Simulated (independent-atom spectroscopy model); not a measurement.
**X-ray reflectivity of InSb / CaF₂ / Fe / InP**

Simulated: specular X-ray reflectivity by Parratt recursion with Névot-Croce roughness and Henke factors; no beam divergence or background; θ is the grazing angle of incidence, not 2θ. Photon energy 8047.8 eV; layers from the top.

```tsv
layer	density (g/cm³)	thickness (nm)	roughness of its top (nm)
InSb	5.67	12.4	0.63
CaF₂	3.16	5.26	0.97
Fe	6.78	46.9	0.27
InP	4.81	substrate	0.64
```

```
θ (°)  log₁₀ R
 0.07    -0.02
 0.09    -0.03
 0.11    -0.03
 0.13    -0.04
 0.15    -0.05
 0.17    -0.06
 0.19    -0.07
 0.21    -0.08
 0.23    -0.10
 0.25    -0.12
 0.27    -0.15
 0.29    -0.22
 0.31    -0.38
 0.33    -1.04
 0.35    -0.71
 0.37    -0.56
 0.39    -0.65
 0.41    -0.85
 0.43    -1.12
 0.45    -1.63
 0.47    -2.27
 0.49    -3.22
 0.51    -2.15
 0.53    -1.92
 0.55    -1.66
 0.57    -1.64
 0.59    -1.75
 0.61    -1.76
 0.63    -1.92
 0.65    -2.29
 0.67    -2.51
 0.69    -2.89
 0.71    -4.05
 0.73    -3.04
 0.75    -2.97
 0.77    -2.77
 0.79    -2.52
 0.81    -2.60
 0.83    -2.79
 0.85    -2.76
 0.87    -2.91
 0.89    -3.50
 0.91    -3.72
 0.93    -3.78
 0.95    -3.95
 0.97    -3.27
 0.99    -3.11
 1.01    -3.20
 1.03    -3.09
 1.05    -3.00
```

The reflectivity stays below one half from 0.31° on. Away from its ends the grid shows 6 minima deeper than 0.02 in log₁₀ R, and log₁₀ R is -3.0 at 1.05°. Above the critical angle this step would barely resolve the fastest fringes.
